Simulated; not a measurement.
AlP:
```
CELL_PARAMETERS angstrom
      0.00000     2.73931     2.73931
      2.73931     0.00000     2.73931
      2.73931     2.73931     0.00000
ATOMIC_POSITIONS crystal
  P  0.75000 0.75000 0.75000
  Al 0.00000 0.00000 0.00000
```

Relaxed with r²SCAN.

### Question
Map the electron localisation function on the plane through (0.750, 0.750, 0.750) spanned by u = [1, 0, 0] and v = [-1, 1, 1] in lattice vectors, from r²SCAN in a plane-wave PAW code.

### Answer
x is the fraction of u, y of v (the angle between them is 90°; rows are the nearest grid lines); atoms in the plane: P at (0.00, 0.00), Al at (0.50, 0.25).
```
|  .*%%%#=::=#%%%*.  |
|  .*%%#*-..-*#%%*.  |
|..=*##*=:..:=*##*=..|
|%%%#*+-.    .-+*#%%%|
|%%##*=:.    .:=*##%%|
|###*=:.      .:=*###|
|**+=:.        .:=+**|
|==-:.          .:-==|
|:..              ..:|
|                    |
|        ....        |
|      ...::...      |
|     ..::::::..     |
|    ..::----::..    |
|    ..::::::::..    |
|::::::.      .::::::|
|=====-.  ..  .-=====|
|**###*: ...  :*###**|
|#%%%@%*      *%@%%%#|
|%%@@@@@=    =@@@@@%%|
|%%@@@@@%:  :%@@@@@%%|
|.:#@@@@%*--*%@@@@#:.|
|  -%@@@%*--*%@@@%-  |
|  .*%%%#=::=#%%%*.  |
```
Scale: ten equal steps from -0.004 (start of ' ') to 0.944 (end of '@'), in the order ' .:-=+*#%@'; x runs from 0.000 to 1.00, y from 0.000 (bottom) to 1.00 (top).

The density is the valence pseudo-density with augmentation charge, so density and ELF within about 1 Å of a nucleus are not all-electron values.

Space group F-43m (zinc blende). The cell was relaxed with r²SCAN under the symmetry of its start; phonons on a q-mesh show no instability.

Potentials: the later of the program's two PAW sets.
